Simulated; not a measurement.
Data:

LaCuSeO:
```
CELL_PARAMETERS angstrom
      4.01623     0.00000     0.00000
      0.00000     4.01623     0.00000
      0.00000     0.00000     8.63753
ATOMIC_POSITIONS crystal
  La 0.00000 0.50000 0.85727
  La 0.50000 0.00000 0.14273
  Cu 0.50000 0.50000 0.50000
  Cu 0.00000 0.00000 0.50000
  Se 0.00000 0.50000 0.33142
  Se 0.50000 0.00000 0.66858
  O  0.50000 0.50000 0.00000
  O  0.00000 0.00000 0.00000
```

This is the PBEsol-relaxed structure. x, y and z are the axes in which the lattice vectors are written.

Problem. All from PBEsol in a plane-wave PAW code, unless another level is named. Predict the hole effective mass, band 2 of 2 at the edge.

Solution. 0.22 along x, 1.6 along z (mₑ).

Problem. Next, the formation energy from the elements (no fitted shifts)?

Solution. -2.03 eV/atom.

Problem. What about the band gap?

Solution. 1.42 eV (direct).

Problem. Predict the valence-band maximum.

Solution. at Γ.

Problem. Give the weight of the conduction-edge state by species (Voronoi cells).

Solution. La 42 %, Cu 31 %, Se 18 %, O 9 %.

Space group P4/nmm. The first step of the workflow began from a Materials Project structure, measured or hypothetical; the Crystallography Open Database files this formula in space group No. 129, but the cells were not matched. Its standing as an ambient phase is unchecked. Symmetry was held in the PBEsol relaxation; its stability against distortions is not shown here. The run is not spin-polarised. No Hubbard U is applied. The references are the lowest solids computed at this level, not always the standard phases (solids in place of the gases). Scalar-relativistic: spin–orbit coupling is off unless named, which matters more the heavier the elements.

Potentials: the later of the program's two PAW sets.
